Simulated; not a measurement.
Input:

Zn$_{4}$Te$_{3}$S:
```
CELL_PARAMETERS angstrom
      4.17778     0.00000     0.00000
      0.00000     4.17778     0.00000
      0.00000     0.00000    11.70709
ATOMIC_POSITIONS crystal
  Zn 0.50000 0.00000 0.89853
  S  0.00000 0.00000 0.00000
  Zn 0.00000 0.50000 0.10147
  Te 0.50000 0.50000 0.23433
  Zn 0.50000 0.00000 0.36681
  Te 0.00000 0.00000 0.50000
  Zn 0.00000 0.50000 0.63319
  Te 0.50000 0.50000 0.76567
```

This is the PBEsol-relaxed structure. Tensor components refer to the Cartesian frame of this cell.

Q: All from PBEsol (plane waves, PAW), unless another level is named. Give the Hill bulk and shear moduli.

A: 55.5 and 25.7 GPa.

Q: Predict the elastic constants (relaxed ions, GPa).

A: C11 = 97.3, C12 = 26.5, C13 = 44.3, C33 = 75.3, C44 = 33.9, C66 = 17.0.

Q: What about the highest zone-centre frequency (without LO–TO term)?

A: 264 cm^-1.

Space group P-4m2. The start of the workflow was typed in or built on a structure type; neither database checked (COD, Materials Project) lists it. Whether it is the stable phase at ambient conditions was not checked. The PBEsol relaxation kept the symmetry of its start; whether a distortion lowers the energy is not shown. Spin–orbit coupling is left out wherever it is not named.

Potentials: the earlier of the program's two PAW sets. The files were generated under PBE; for other functionals the program regenerates the frozen cores, and for LDA and PBEsol the local potential too.
